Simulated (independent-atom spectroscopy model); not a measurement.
Line intensities are computed for a thin foil, without absorption or detector efficiency. Only a fixed set of main lines is modelled (Kα, Kβ; from Sc Lℓ, Lη, Lα, Lβ1-4,6,15, Lγ1-3; from Gd Mα and Mβ, which are rough), and Siegbahn partners within 80 eV are merged at their weighted mean. Lines under 0.5 % are left out. Conditions: 200 keV beam, spectrum up to 20 keV.

**Question.** Every element of the compound shows at least one peak. Which elements are present, and in what ratio?

| energy (keV) | relative intensity |
| --- | --- |
| 0.277 | 45.3 |
| 1.740 | 100.0 |
| 1.836 | 2.8 |

In this model the signal per atom, relative to the largest, is 0.453 for the peak at 0.277, 1.00 for the peak at 1.740.

**Answer.** SiC. Assignments: 0.277 C Kα1,2, 1.740 Si Kα1,2, 1.836 Si Kβ1,3. Intensity over signal per atom gives C 45.3/0.453 ≈ 100, Si 100.0/1.00 ≈ 100, in the ratio 1 : 1.
